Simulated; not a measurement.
**Question.** HfSi2 in space group Cmcm (No. 63; Si on 4c, Si on 4c, Hf on 4c) is relaxed with PBEsol in a plane-wave PAW code. What lattice parameters of the conventional cell result?

**Answer.** a = 3.651 Å, b = 14.344 Å, c = 3.636 Å.

**Question.** Give the free coordinates with the occupied sites.

**Answer.** In one choice of origin and axes:

| atom | site | symmetry | x | y | z |
|---|---|---|---|---|---|
| Si | 4c | m2m | 0.0000 | 0.0553 | 0.2500 |
| Si | 4c | m2m | 0.0000 | 0.2499 | 0.7500 |
| Hf | 4c | m2m | 0.0000 | 0.3953 | 0.2500 |

**Question.** Is it a metal or does it have a gap at this level?

**Answer.** No gap at this level.

Symmetry was held in the PBEsol relaxation. The run is not spin-polarised. Spin–orbit coupling is left out wherever it is not named.

Potentials: the later of the program's two PAW sets.
